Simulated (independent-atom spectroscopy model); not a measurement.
Calculated by the mixture rule from the Elam, Ravel and Sieber tables (narrow beam). Densities come from database cells, mostly DFT-relaxed, and some compounds are hypothetical. Photon energy 50 keV.

**Question.** Which material comes closest to a target of 5.5 for μ/ρ (cm²/g)?
A. LaCoNi₄ (8.374 g/cm³)
B. TlGeF₃ (5.233 g/cm³)
C. RbScBP₂HO₉ (3.121 g/cm³)
D. EuCuBi (8.7 g/cm³)
E. CuHgSI (6.727 g/cm³)

**Answer.** B. The values are RbScBP₂HO₉ 1.530; TlGeF₃ 5.506; LaCoNi₄ 6.283; CuHgSI 7.690; EuCuBi 11.14.
